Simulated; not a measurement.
AlAs:
```
CELL_PARAMETERS angstrom
      0.00000     2.83821     2.83821
      2.83821     0.00000     2.83821
      2.83821     2.83821     0.00000
ATOMIC_POSITIONS crystal
  Al 0.00000 0.00000 0.00000
  As 0.25000 0.25000 0.25000
```

Cartesian axes are those of the cell as given.

Task: Give the proper piezoelectric stress tensor with relaxed ions from r²SCAN (plane waves, PAW).

Result: In C/m², rows x, y, z, Voigt columns; mesh uncertainty up to 0.01.
```
 0.00   0.00   0.00  -0.07   0.00   0.00
 0.00   0.00   0.00   0.00  -0.07   0.00
 0.00   0.00   0.00   0.00   0.00  -0.07
```

The elastic tensor of the same run (GPa):

```
 117  55.6  55.6   0.0   0.0   0.0
55.6   117  55.6   0.0   0.0   0.0
55.6  55.6   117   0.0   0.0   0.0
 0.0   0.0   0.0  58.3   0.0   0.0
 0.0   0.0   0.0   0.0  58.3   0.0
 0.0   0.0   0.0   0.0   0.0  58.3
```

Task: Convert to strain constants d = e·S.

Result: In pC/N:
```
 0.0   0.0   0.0  -1.2   0.0   0.0
 0.0   0.0   0.0   0.0  -1.2   0.0
 0.0   0.0   0.0   0.0   0.0  -1.2
```

Space group F-43m (zinc blende). The r²SCAN relaxation kept the symmetry of its start. Signs of piezoelectric constants follow the polarity of the cell as given.

Potentials: the earlier of the program's two PAW sets. The files were generated under PBE; for other functionals the program regenerates the frozen cores, and for LDA and PBEsol the local potential too.
